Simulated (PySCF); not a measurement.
**What different calculations give for CH5AlO2 (SMILES [CH3][Al]([OH])[OH])**

**Molecular properties.** Highest occupied level: -11.77 eV (HF/def2-TZVP, PySCF) [1]. Highest occupied level: -9.82 eV (M06-2X/def2-TZVP, PySCF) [2]. Highest occupied level: -7.09 eV (PBE/def2-TZVP, PySCF) [2]. Highest occupied level: -7.09 eV (PBE/def2-TZVP, PySCF) [1]. Orbital gap: 14.32 eV (HF/def2-TZVP, PySCF) [1]. Orbital gap: 10.18 eV (M06-2X/def2-TZVP, PySCF) [2]. Orbital gap: 6.18 eV (PBE/def2-TZVP, PySCF) [1]. Orbital gap: 6.08 eV (PBE/def2-TZVP, PySCF) [2].

[1] gas phase, geometry ωB97X-D3(BJ)/def2-SVP. [2] gas phase, geometry PBE-D3(BJ)/def2-SVP.

Levels differ between rows, so values are not all on one footing.
